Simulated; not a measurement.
Question: Each is relaxed and computed with r²SCAN in a plane-wave PAW code. Which is the only one with a gap?
A) BaGe, Cmcm (Ba on 4c, Ge on 4c)
B) BaSi3Pd, I4mm (Ba on 2a, Si on 2a, Si on 4b, Pd on 2a)
C) Ba2H6Os, Fm-3m (Ba on 8c, H on 24e, Os on 4a)
D) SrP2Os2, I4/mmm (Sr on 2a, P on 4e, Os on 4d)

Answer: C, Ba2H6Os, Fm-3m (Ba on 8c, H on 24e, Os on 4a). Ba2H6Os: gap 2.25 eV (indirect); SrP2Os2: metal; BaSi3Pd: metal; BaGe: metal. Standing as an ambient phase not checked: Ba2H6Os, Fm-3m (Ba on 8c, H on 24e, Os on 4a); SrP2Os2, I4/mmm (Sr on 2a, P on 4e, Os on 4d); BaSi3Pd, I4mm (Ba on 2a, Si on 2a, Si on 4b, Pd on 2a); BaGe, Cmcm (Ba on 4c, Ge on 4c). All cells were relaxed under the symmetry of their starts (and spin orders); stability against distortions was not tested throughout. Rows with no word on spin ran without spin polarisation. Spin–orbit coupling is left out wherever it is not named.

Potentials: the later of the program's two PAW sets.
